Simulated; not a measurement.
InGaSbAs (Pmm2) was relaxed and computed twice (plane waves, PAW), once with PBE and once with PBEsol.

|  | run 1 | run 2 |
|---|---|---|
| cell | a = 4.374 Å, b = 4.388 Å, c = 12.426 Å, α = 90.00°, β = 90.00°, γ = 90.00° | a = 4.3018 Å, b = 4.3160 Å, c = 12.2254 Å, α = 90.00°, β = 90.00°, γ = 90.00° |
| ΔH_f (eV/atom) | -0.19 | -0.15 |
| B₀ by P(V) fit (GPa) | 46.2 | 53.2 |

Q: Which run used which functional?

A: Run 1 is PBE, run 2 is PBEsol.

Typed or built starts, not in the databases checked: InGaSbAs, Pmm2 (Pearson symbol oP8). All cells were relaxed under the symmetry of their starts (and spin orders); stability against distortions was not tested throughout. Spin–orbit coupling is left out wherever it is not named.

Potentials: the earlier of the program's two PAW sets. The files were generated under PBE; for other functionals the program regenerates the frozen cores, and for LDA and PBEsol the local potential too.

The program is a plane-wave DFT code.

Formation energies count from the lowest solids of the elements computed at the same level, not from gases.
